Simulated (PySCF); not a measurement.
A molecule has these computed properties:

| Property | Result |
|---|---|
| highest occupied level (PBE0/def2-TZVPD, PySCF; gas phase, geometry B3LYP-D3(BJ)/def2-TZVP) | -7.38 eV |
| mean static polarisability (PBE0/def2-TZVPD, PySCF; gas phase, geometry B3LYP-D3(BJ)/def2-TZVP) | 43.6 bohr³ |
| highest occupied level (ωB97X/def2-TZVPD, PySCF; gas phase, geometry B3LYP-D3(BJ)/def2-TZVP) | -9.59 eV |
| mean static polarisability (PBE/def2-TZVPD, PySCF; gas phase, geometry B3LYP-D3(BJ)/def2-TZVP) | 45.7 bohr³ |
| orbital gap (ωB97X/def2-TZVPD, PySCF; gas phase, geometry B3LYP-D3(BJ)/def2-TZVP) | 9.07 eV |
| orbital gap (PBE/def2-TZVPD, PySCF; gas phase, geometry B3LYP-D3(BJ)/def2-TZVP) | 3.24 eV |
| highest occupied level (CAM-B3LYP/def2-TZVPD, PySCF; gas phase, geometry PBE0-D3(BJ)/def2-TZVP) | -8.70 eV |
| mean static polarisability (M06-2X/def2-TZVPD, PySCF; gas phase, geometry PBE0-D3(BJ)/def2-TZVP) | 41.8 bohr³ |
| dipole moment (PBE/def2-TZVPD, PySCF; gas phase, geometry B3LYP-D3(BJ)/def2-TZVP) | 4.40 D |

Q: To which candidate do these values belong?
(A) ClPb+ (SMILES [Cl][Pb+])
(B) H2O2Zn (SMILES [OH][Zn][OH])
(C) OPb (SMILES [O]=[Pb])
(D) Cl2OTa (SMILES [O]=[Ta]([Cl])[Cl], multiplicity 2)

A: C, OPb (SMILES [O]=[Pb]). The others differ: Cl2OTa (SMILES [O]=[Ta]([Cl])[Cl], multiplicity 2) has dipole moment 1.59 D (PBE/def2-TZVPD, PySCF; gas phase, geometry B3LYP-D3(BJ)/def2-SVP) and mean static polarisability 76.0 bohr³ (PBE/def2-TZVPD, PySCF; gas phase, geometry B3LYP-D3(BJ)/def2-SVP); ClPb+ (SMILES [Cl][Pb+]) has highest occupied level -14.58 eV (PBE0/def2-TZVPD, PySCF) and highest occupied level -16.92 eV (ωB97X/def2-TZVPD, PySCF); H2O2Zn (SMILES [OH][Zn][OH]) has orbital gap 4.43 eV (PBE/def2-TZVPD, PySCF; gas phase, geometry TPSSh-D3(BJ)/def2-TZVP) and orbital gap 11.72 eV (ωB97X/def2-TZVPD, PySCF; gas phase, geometry PBE0-D3(BJ)/def2-TZVP).
